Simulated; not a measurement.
Bulk crystal (CsI) after relaxation:

```xyz
2
Lattice="0.0000 3.9273 3.9273 3.9273 0.0000 3.9273 3.9273 3.9273 0.0000" Properties=species:S:1:pos:R:3 pbc="T T T"
Cs    0.0000    0.0000    0.0000
I     3.9273    3.9273    3.9273
```

Miller indices refer to the conventional cell of Fm-3m (No. 225), a = 7.855 Å, b = 7.855 Å, c = 7.855 Å, α = 90.00°, β = 90.00°, γ = 90.00°. The bulk's gap is 3.87 eV.

The (110) slab of 4 planes, 8.3 Å thick with 15 Å of vacuum as cut; outer planes CsI (top) and CsI (bottom).

These are results of DFT PBE, scalar-relativistic, plane waves, PAW, not measurements. Plane waves to 420 eV, a k mesh through Γ of 5×4×1 on the computed 8-atom cell and Gaussian smearing (0.05 eV); no spin polarisation. The cell repeats along c with a dipole correction in the vacuum.

The surface energy is small: either the cut is weakly bound (this functional has no dispersion correction), or the bulk reference is not the lowest structure. The slab's middle planes relax by over 3 % too, so it holds no bulk-like region.

Results for the relaxed slab:

| Property | Result |
| --- | --- |
| Surface energy (mean of both faces) | 0.13 J/m² |
| Gap of the slab on the mesh | 3.47 eV |

Relaxation lowers the energy by 0.009 J/m² a face; the largest move is 0.169 Å.

| plane (bottom to top) | atoms | spacing to next, bulk (Å) | relaxed (Å) | change (%) | rumpling (Å) |
| --- | --- | --- | --- | --- | --- |
| 1 | CsI | 2.777 | 2.598 | -6.5 | 0.115 |
| 2 | CsI | 2.777 | 2.913 | +4.9 | 0.065 |
| 3 | CsI | 2.777 | 2.598 | -6.5 | 0.065 |
| 4 | CsI |  |  |  | 0.115 |

Spin-orbit coupling is left out, which matters for the bands of heavy elements. An odd mesh misses points on the zone edge, so a gap read on it can be too wide.

The reference crystal is the rock-salt form of CsI, which isn't its usual structure.

Wall times, where recorded: PBE cell relaxation (2 atoms), 2.7 s on 2 threads of Intel Xeon 6975P-C (Granite Rapids); PBE single point (2 runs, 2 to 8 atoms), 4.5 to 93 s each on one thread (processor not recorded); PBE relaxation (8 atoms), 6.2 min on one thread (processor not recorded). Launch command of the longest: `dft run input.yaml --threads 1 --pin off --max-ram 3072MiB --backend cpu --events-out ev --progress --plain --runs-dir out`. The times give a sense of scale, and aren't a controlled comparison. Some hosts were shared, and the program was a development build.
